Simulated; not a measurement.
**Si started on a C site and a C vacancy, 2.95 Å apart on the ideal sites in diamond, 63 atoms, charge 0**

All numbers below come from DFT, PBEsol, PAW, plane waves.

Command:

```sh
dft run in.yaml --threads 4 --pin off --max-ram 42750MiB --runs-dir r --events-out ev --progress --plain --backend cuda --devices 0, --max-vram 37GiB
```

The input less its lattice and atoms:

```yaml
crystal:
  symmetry: { detect: false }
kpoints:
  mp_grid: { grid: [1, 1, 1], shift: [0.25, 0.25, 0.25] }
hamiltonian:
  xc: pbesol
scf:
  occupations: { method: fermi_dirac, width: 0.01 }
relax:
  f_tol: 0.03
  max_steps: 80
  escape_saddle: false
  adjacent_minimum: "off"
output:
  forces: true
  eigenvalues: true
  populations: true
  write_density: true
  write_potential: true
  elf: true
  volumetric_format: npy
```

Start:

```xyz
63
Lattice="7.1076 0.0000 0.0000 0.0000 7.1076 0.0000 0.0000 0.0000 7.1076" Properties=species:S:1:pos:R:3 pbc="T T T"
C     7.0944    0.0161    7.0969
C     0.0079    7.0593    3.5457
C     0.0147    3.5289    0.0202
C     0.0184    3.5766    3.5115
C     3.5803    0.0114    0.0024
C     3.5221    0.0220    3.5591
C     3.6003    3.5474    7.0941
C     0.9094    0.8881    0.8781
C     0.9060    0.9111    4.4264
C     0.8970    4.4553    0.8881
C     4.4531    0.9115    0.8700
C     4.4316    0.8948    4.4379
C     4.4205    4.4229    0.8729
C     4.4453    4.4715    4.4144
C     1.7579    1.7774    7.0960
C     1.7615    1.7799    3.5859
C     1.7496    5.3262    0.0167
C     1.7990    5.3171    3.5415
C     5.3533    1.7989    0.0008
C     5.3540    1.7924    3.5216
C     5.3341    5.3262    7.1053
C     5.3601    5.3340    3.5485
C     2.6837    2.6619    0.8996
C     2.6230    2.7067    4.4379
C     2.6368    6.2108    0.8776
C     2.6393    6.2036    4.4339
C     6.1944    2.6597    0.8752
C     6.2178    2.6616    4.4848
C     6.2156    6.1767    0.9053
C     6.2012    6.2634    4.4573
C     1.7815    0.0199    1.7814
C     1.7633    7.0884    5.3358
C     1.7646    3.5339    1.8276
C     1.7527    3.5497    5.3323
C     5.3042    7.1038    1.7822
C     5.3365    7.0839    5.3322
C     5.3323    3.5539    1.7639
C     5.3329    3.5600    5.3433
C     2.6516    0.8773    2.6754
C     2.6500    0.9069    6.2411
C     2.6819    4.4146    2.6358
C     2.6625    4.4415    6.2559
C     6.2583    0.8905    2.6470
C     6.2206    0.9346    6.1735
C     6.2202    4.4636    2.6449
C     6.2504    4.4601    6.2233
C     0.0322    1.7905    1.8319
C     0.0415    1.7805    5.3309
C     0.0173    5.3427    1.7661
C     7.0827    5.3210    5.3000
C     3.5451    1.7904    1.7904
C     3.5456    1.7492    5.3388
C     3.5530    5.3662    1.7835
C     3.5560    5.3197    5.3047
C     0.8763    2.6553    2.6572
C     0.8597    2.6595    6.2047
C     0.9028    6.2262    2.6626
C     0.8815    6.2212    6.2278
C     4.4334    2.6973    2.6903
C     4.4453    2.6534    6.2293
C     4.4330    6.2488    2.6910
C     4.4615    6.1818    6.2099
Si    3.5694    3.5330    3.5469
```

Steps:

| step | energy less the first (eV) | largest force component (eV/Å) |
| --- | --- | --- |
| start | 0.000 | 11.307 |
| 1 | -6.380 | 4.504 |
| 2 | -7.837 | 0.871 |
| 3 | -7.952 | 0.139 |
| 4 | -7.952 | 0.069 |
| 5 | -7.952 | 0.009 |

A structure on the way, about -7.95 eV from the start:

```xyz
63
Lattice="7.1076 0.0000 0.0000 0.0000 7.1076 0.0000 0.0000 0.0000 7.1076" Properties=species:S:1:pos:R:3 pbc="T T T"
C     7.1066    0.0155    0.0075
C     0.0031    7.1020    3.5568
C     7.1019    3.5538    0.0093
C     7.0916    3.5346    3.4300
C     3.5544    0.0007    7.1072
C     3.5438    7.0983    3.5540
C     3.5688    3.5533    0.0075
C     0.8855    0.8891    0.8926
C     0.8737    0.8759    4.4393
C     0.8716    4.4438    0.8686
C     4.4412    0.8752    0.8729
C     4.4442    0.8853    4.4370
C     4.4449    4.4399    0.8853
C     4.5540    4.5514    4.5473
C     1.7800    1.7628    0.0116
C     1.7346    1.7632    3.5678
C     1.7798    5.3388    0.0099
C     1.7480    5.3694    3.4435
C     5.3337    1.7783    7.1019
C     5.3639    1.7521    3.5396
C     5.3236    5.3379    0.0072
C     5.3756    5.3499    3.5697
C     2.6714    2.6628    0.8799
C     2.5185    2.6056    4.5573
C     2.6699    6.2391    0.8808
C     2.6303    6.1908    4.4345
C     6.2333    2.6693    0.8749
C     6.2648    2.7054    4.4295
C     6.2137    6.2252    0.8835
C     6.2777    6.2036    4.4427
C     1.7763    0.0079    1.7736
C     1.7686    7.0983    5.3258
C     1.7502    3.5581    1.7268
C     1.7926    3.5129    5.4848
C     5.3307    7.1062    1.7785
C     5.3352    0.0030    5.3393
C     5.3499    3.5428    1.7387
C     5.3781    3.5774    5.3478
C     2.6611    0.8884    2.6739
C     2.6666    0.8735    6.2292
C     2.5428    4.5415    2.5445
C     2.6620    4.4448    6.2380
C     6.2379    0.8733    2.6710
C     6.2246    0.8985    6.2124
C     6.2341    4.4413    2.6505
C     6.2528    4.4444    6.2386
C     0.0020    1.7666    1.7635
C     0.0040    1.7903    5.3230
C     7.0941    5.3373    1.7557
C     7.0966    5.3821    5.4390
C     3.5626    1.7478    1.7528
C     3.5482    1.7554    5.3620
C     3.5545    5.3590    1.7458
C     3.5562    5.3511    5.3531
C     0.8815    2.6757    2.6479
C     0.8672    2.6775    6.2511
C     0.8541    6.2243    2.6580
C     0.8954    6.2212    6.2315
C     4.5428    2.5657    2.5672
C     4.4544    2.6742    6.2176
C     4.4478    6.2221    2.6722
C     4.4366    6.2340    6.2310
Si    3.5393    3.5635    3.5580
```

End:

```
C Si
1.0
     7.10761    0.00000    0.00000
     0.00000    7.10761    0.00000
     0.00000    0.00000    7.10761
C Si
62 1
Cartesian
  7.1064 0.0154 0.0078
  0.0029 7.1017 3.5566
  7.1018 3.5537 0.0089
  7.0909 3.5328 3.4304
  3.5546 0.0010 7.1073
  3.5446 7.0989 3.5538
  3.5688 3.5535 0.0080
  0.8854 0.8893 0.8923
  0.8734 0.8754 4.4392
  0.8716 4.4438 0.8682
  4.4412 0.8751 0.8731
  4.4442 0.8858 4.4371
  4.4453 4.4396 0.8859
  4.5547 4.5510 4.5464
  1.7799 1.7629 0.0117
  1.7348 1.7624 3.5680
  1.7795 5.3390 0.0093
  1.7507 5.3713 3.4425
  5.3337 1.7780 7.1021
  5.3632 1.7522 3.5395
  5.3231 5.3378 0.0077
  5.3760 5.3498 3.5694
  2.6714 2.6625 0.8796
  2.5193 2.6038 4.5579
  2.6700 6.2390 0.8802
  2.6305 6.1912 4.4342
  6.2336 2.6692 0.8748
  6.2646 2.7049 4.4289
  6.2135 6.2254 0.8840
  6.2767 6.2044 4.4430
  1.7760 0.0082 1.7733
  1.7685 7.0981 5.3256
  1.7504 3.5582 1.7266
  1.7940 3.5108 5.4853
  5.3306 7.1061 1.7782
  5.3351 0.0028 5.3394
  5.3496 3.5422 1.7389
  5.3785 3.5774 5.3472
  2.6616 0.8883 2.6734
  2.6667 0.8734 6.2289
  2.5427 4.5428 2.5440
  2.6614 4.4448 6.2375
  6.2379 0.8735 2.6713
  6.2242 0.8987 6.2132
  6.2351 4.4412 2.6512
  6.2529 4.4448 6.2379
  0.0024 1.7663 1.7632
  0.0036 1.7896 5.3234
  7.0938 5.3370 1.7558
  7.0949 5.3840 5.4394
  3.5631 1.7483 1.7529
  3.5494 1.7546 5.3624
  3.5549 5.3592 1.7453
  3.5570 5.3514 5.3533
  0.8817 2.6755 2.6480
  0.8665 2.6782 6.2503
  0.8542 6.2245 2.6585
  0.8948 6.2206 6.2307
  4.5420 2.5664 2.5675
  4.4547 2.6742 6.2177
  4.4486 6.2220 2.6721
  4.4362 6.2344 6.2316
  3.5354 3.5646 3.5604
```

The run converged.

Time: 8.4 s of wall time on one NVIDIA H100 with 4 processor threads, on a host shared with other runs; peak host memory 1.3 GiB.

**Question.** How much energy did the relaxation gain, and which atom moved most?

**Answer.** 7.95 eV in 5 steps, from a start with small random displacements; atom 41 (C) moved 0.21 Å, the median atom 0.04 Å (drift of the whole cell removed).

The one k point has no symmetry partners, which can distort the end along one axis.
